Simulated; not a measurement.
Input file for the program:

Input:
```yaml
crystal:
  lattice:
    - [0.0, 5.7926610584, 5.7926610584]
    - [5.7926610584, 0.0, 5.7926610584]
    - [5.7926610584, 5.7926610584, 0.0]
  atoms:
    - { symbol: Mg, position: [0.7958641023, 0.2041358977, 0.7958641023] }
    - { symbol: Mg, position: [0.2041358977, 0.7958641023, 0.2041358977] }
    - { symbol: Mg, position: [0.7958641023, 0.2041358977, 0.2041358977] }
    - { symbol: Mg, position: [0.2041358977, 0.7958641023, 0.7958641023] }
    - { symbol: Mg, position: [0.7958641023, 0.7958641023, 0.2041358977] }
    - { symbol: Mg, position: [0.2041358977, 0.2041358977, 0.7958641023] }
    - { symbol: Si, position: [0.5, 0.5, 0.5] }
    - { symbol: Si, position: [0.5, 0.0, 0.5] }
    - { symbol: Si, position: [0.0, 0.5, 0.5] }
    - { symbol: Si, position: [0.0, 0.5, 0.0] }
    - { symbol: Si, position: [0.5, 0.0, 0.0] }
    - { symbol: Si, position: [0.5, 0.5, 0.0] }
    - { symbol: Si, position: [0.0, 0.0, 0.5] }
    - { symbol: Cu, position: [0.6201121253, 0.6201121253, 0.6201121253] }
    - { symbol: Cu, position: [0.3798878747, 0.3798878747, 0.3798878747] }
    - { symbol: Cu, position: [0.860336376, 0.3798878747, 0.3798878747] }
    - { symbol: Cu, position: [0.139663624, 0.6201121253, 0.6201121253] }
    - { symbol: Cu, position: [0.6201121253, 0.6201121253, 0.139663624] }
    - { symbol: Cu, position: [0.3798878747, 0.3798878747, 0.860336376] }
    - { symbol: Cu, position: [0.3798878747, 0.860336376, 0.3798878747] }
    - { symbol: Cu, position: [0.6201121253, 0.139663624, 0.6201121253] }
    - { symbol: Cu, position: [0.8319448056, 0.8319448056, 0.8319448056] }
    - { symbol: Cu, position: [0.1680551944, 0.1680551944, 0.1680551944] }
    - { symbol: Cu, position: [0.4958344167, 0.1680551944, 0.1680551944] }
    - { symbol: Cu, position: [0.5041655833, 0.8319448056, 0.8319448056] }
    - { symbol: Cu, position: [0.8319448056, 0.8319448056, 0.5041655833] }
    - { symbol: Cu, position: [0.1680551944, 0.1680551944, 0.4958344167] }
    - { symbol: Cu, position: [0.1680551944, 0.4958344167, 0.1680551944] }
    - { symbol: Cu, position: [0.8319448056, 0.5041655833, 0.8319448056] }
kpoints:
  mp_grid: { grid: [6, 6, 6] }
  band_path:
    path:
      - [[0.0, 0.0, 0.0], [0.5, 0.0, 0.5], [0.625, 0.25, 0.625]]  # Γ-X-U
      - [[0.375, 0.375, 0.75], [0.0, 0.0, 0.0], [0.5, 0.5, 0.5], [0.5, 0.25, 0.75], [0.5, 0.0, 0.5]]  # K-Γ-L-W-X
    npoints: 10
hamiltonian:
  xc: r2scan
  pseudopotentials: { kind: paw }
scf:
  n_extra_bands: 40
  convergence: { dr2_threshold: 0.0000000001 }
  occupations: { method: gaussian, width: 0.05 }
checkpoint: { write: metal.run }
output:
  forces: true
  stress: true
  eigenvalues: true
  cutoff_correction: 700 eV
  dos:
    e_range: [-15.0, 12.0]
    de: 0.05
    nscf_kmesh: { grid: [10, 10, 10] }
    projected: { site_lists: { cell: [Cu, Mg, Si] } }
```

Output (shortened):

```
Pseudopotential: Mg, paw, valence charge 10
Pseudopotential: Si, paw, valence charge 4
Pseudopotential: Cu, paw, valence charge 19
Functional definition: r2SCAN
Crystal: 29 atoms, lattice volume = 388.745 Å³
Basis set: ecut = 500 eV, 9841 PW (Γ), exchange–correlation on 240×240×240 points (64 copies of the dense FFT grid, shifted against one another)
Bands: 236, of which v1, the nominal top of the filled ones, is band 196 counted from 1 (195 counted from 0)
Symmetry: 48 space group operations
Space group: Fm-3m (ITA 225), of the structure as read, at distance tolerance 7.3e-5 Å
k-points: 16 of 216
SCF iter   1: F=—  HF=-122137.440654 eV  |F-HF|=—  |Δ(HF+E_count)|=         —  Δρ=3.19e-2  dr2=2.65e0  dr2_τ=5.51e-2  ethr=1.77e-3  ⟨swp⟩=6.0  Hψ=13810  notcnv=0  defer=11
preconditioner: auto → Kerker (q_TF=auto, 2.732 Å⁻¹)
SCF iter   2: F=—  HF=-122137.413652 eV  |F-HF|=—  |Δ(HF+E_count)|=   2.70e-2  Δρ=1.54e-2  dr2=4.10e-1  dr2_τ=1.75e-2  ethr=6.76e-4  ⟨swp⟩=2.1  Hψ=5987  notcnv=0  defer=532
SCF iter   3: F=—  HF=-122137.190828 eV  |F-HF|=—  |Δ(HF+E_count)|=   2.23e-1  Δρ=7.21e-3  dr2=2.21e-1  dr2_τ=6.91e-4  ethr=1.05e-4  ⟨swp⟩=2.0  Hψ=6488  notcnv=0  defer=532
SCF iter   4: F=—  HF=-122137.147026 eV  |F-HF|=—  |Δ(HF+E_count)|=   4.38e-2  Δρ=1.52e-3  dr2=2.23e-2  dr2_τ=9.97e-5  ethr=5.65e-5  ⟨swp⟩=2.0  Hψ=4400  notcnv=0  defer=528
SCF iter   5: F=—  HF=-122137.149753 eV  |F-HF|=—  |Δ(HF+E_count)|=   2.73e-3  Δρ=1.89e-3  dr2=1.24e-2  dr2_τ=5.70e-5  ethr=5.70e-6  ⟨swp⟩=2.0  Hψ=4914  notcnv=0  defer=528
SCF iter   6: F=—  HF=-122137.149605 eV  |F-HF|=—  |Δ(HF+E_count)|=   1.48e-4  Δρ=1.79e-3  dr2=1.01e-2  dr2_τ=5.02e-5  ethr=3.17e-6  ⟨swp⟩=2.0  Hψ=4972  notcnv=0  defer=528
SCF iter   7: F=—  HF=-122137.147847 eV  |F-HF|=—  |Δ(HF+E_count)|=   1.76e-3  Δρ=6.07e-4  dr2=1.81e-3  dr2_τ=7.65e-6  ethr=2.57e-6  ⟨swp⟩=2.0  Hψ=4489  notcnv=0  defer=528
SCF iter   8: F=—  HF=-122137.147761 eV  |F-HF|=—  |Δ(HF+E_count)|=   8.57e-5  Δρ=1.27e-4  dr2=8.19e-5  dr2_τ=6.55e-7  ethr=4.61e-7  ⟨swp⟩=2.0  Hψ=4835  notcnv=0  defer=528
SCF iter  16: F=-122137.147139 eV  HF=-122137.147139 eV  |F-HF|=8.73e-11  |Δ(HF+E_count)|=  2.91e-11  Δρ=7.80e-8  dr2=2.35e-11  dr2_τ=1.54e-13  ethr=1.00e-12  ⟨swp⟩=10.4  Hψ=17590  notcnv=0
SCF 1 converged in 16 iterations: F = -122137.147139 eV  dr2 = 2.35e-11
NSCF: frozen V_eff on 62 k-points
NSCF: frozen V_eff on 47 k-points
SCF converged after 16 iterations
Free energy (F): -122137.147139 eV
Harris-Foulkes:  -122137.147139 eV  (|F-HF|=8.73e-11)
Internal energy: -122137.140938 eV  (E = F + TS)
E sigma→0 (E₀):  -122137.144038 eV
Entropy (-TS):   -0.006202 eV (-0.214 meV/atom)
Estimated correction to a cutoff of 700 eV: -0.028618 eV
Fermi energy:    13.396660 eV
--- Per-component energies (eV) ---
  E_band       = -9020.087476
  E_kinetic    = 5550.403575
  E_local      = -91219.367208  (includes V_loc(G=0)·N_el)
  E_nonlocal   = 7039.155806
  E_hartree    = 40066.966889
  E_xc         = -1881.515701
  E_vxc        = -2612.061979  (∫ρ·V_xc dr)
  E_paw        = -32239.020935  (= ΣΔE_a)
  E_vpaw       = -8090.330473  (= ΣTr[D̂ρ^β])
  E_aug_tail   = 0.002383  (compensation charges beyond the density's cutoff)
  E_vtau       = 178.175304  (kinetic-family band-sum trace: ∫τ·v_τ [+ j·A + Jᵃ·Aᵃ] dr)
  E_ewald      = -49448.255739
  E_core_change = -5.510008  (= ΣΔE_core)
  E_smearing   = -0.006202  (= −TS)
  E_closure    =  0.000000  (closes the sum)
  Σ components = -122137.147139   (vs F -122137.147139, Δ=0.00e0)
  [band-id]    e_kinetic+e_local+e_nonlocal+2·e_hartree+e_vxc+e_vpaw+e_augmentation_tail+e_vtau = -9020.088815   (vs E_band -9020.087476, Δ=-1.34e-3)
--- Forces (eV/Å), atoms counted from 1 ---
  atom   1  Mg     0.00000000     0.00028148     0.00000000
  atom   2  Mg     0.00000000    -0.00028148     0.00000000
  atom   3  Mg    -0.00028148     0.00000000     0.00000000
  atom   4  Mg     0.00028148     0.00000000     0.00000000
  atom   5  Mg     0.00000000     0.00000000     0.00028148
  atom   6  Mg     0.00000000     0.00000000    -0.00028148
  atom   7  Si     0.00000000     0.00000000     0.00000000
  atom   8  Si     0.00000000     0.00000000     0.00000000
  atom   9  Si     0.00000000     0.00000000     0.00000000
  atom  10  Si     0.00000000     0.00000000     0.00000000
  atom  11  Si     0.00000000     0.00000000     0.00000000
  atom  12  Si     0.00000000     0.00000000     0.00000000
  atom  13  Si     0.00000000     0.00000000     0.00000000
  atom  14  Cu    -0.00008995    -0.00008995    -0.00008995
  atom  15  Cu     0.00008995     0.00008995     0.00008995
  atom  16  Cu     0.00008995    -0.00008995    -0.00008995
  atom  17  Cu    -0.00008995     0.00008995     0.00008995
  atom  18  Cu     0.00008995     0.00008995    -0.00008995
  atom  19  Cu    -0.00008995    -0.00008995     0.00008995
  atom  20  Cu    -0.00008995     0.00008995    -0.00008995
  atom  21  Cu     0.00008995    -0.00008995     0.00008995
  atom  22  Cu     0.00084915     0.00084915     0.00084915
  atom  23  Cu    -0.00084915    -0.00084915    -0.00084915
  atom  24  Cu    -0.00084915     0.00084915     0.00084915
  atom  25  Cu     0.00084915    -0.00084915    -0.00084915
  atom  26  Cu    -0.00084915    -0.00084915     0.00084915
  atom  27  Cu     0.00084915     0.00084915    -0.00084915
  atom  28  Cu     0.00084915    -0.00084915     0.00084915
  atom  29  Cu    -0.00084915     0.00084915    -0.00084915
  max |Σ_I F_I| component: 2.21e-17 eV/Å
--- Stress (GPa, compression-positive) ---
        0.008071       0.000000       0.000000
        0.000000       0.008071       0.000000
        0.000000       0.000000       0.008071
  P = ⅓ Tr σ = 0.0081 GPa (0.081 kbar)
--- Band table (eV; the first three rows and the last of 16) ---
  k-point 0: bands = ["-104.0936", "-104.0935", "-104.0913", "-104.0913", "-104.0913", "-104.0913", "-104.0913", "-104.0913", "-103.9263", "-103.9257", "-103.9257", "-103.9257", "-103.9250", "-103.9250", "-103.9250", "-103.9243", "-65.6893", "-65.6888", …
  k-point 1: bands = ["-104.0936", "-104.0935", "-104.0913", "-104.0913", "-104.0913", "-104.0913", "-104.0913", "-104.0913", "-103.9263", "-103.9257", "-103.9257", "-103.9257", "-103.9250", "-103.9250", "-103.9250", "-103.9243", "-65.6893", "-65.6888", …
  k-point 2: bands = ["-104.0935", "-104.0935", "-104.0913", "-104.0913", "-104.0913", "-104.0913", "-104.0913", "-104.0913", "-103.9263", "-103.9257", "-103.9257", "-103.9256", "-103.9250", "-103.9250", "-103.9250", "-103.9243", "-65.6893", "-65.6888", …
  k-point 15: bands = ["-104.0935", "-104.0935", "-104.0913", "-104.0913", "-104.0913", "-104.0913", "-104.0913", "-104.0913", "-103.9263", "-103.9257", "-103.9257", "-103.9256", "-103.9250", "-103.9250", "-103.9250", "-103.9244", "-65.6893", "-65.6888", …
```

Cost: about 15 core-minutes (a rough figure) on shared cores.

The workflow started from a Materials Project entry (that database holds measured and hypothetical structures alike); the Crystallography Open Database files this formula in space group No. 225, but the cells were not matched. Its standing as an ambient phase is unchecked. The r²SCAN relaxation kept the symmetry of its start; whether a distortion lowers the energy is not shown. No spin polarisation was allowed.

Potentials: the later of the program's two PAW sets.

The program is a plane-wave DFT code.
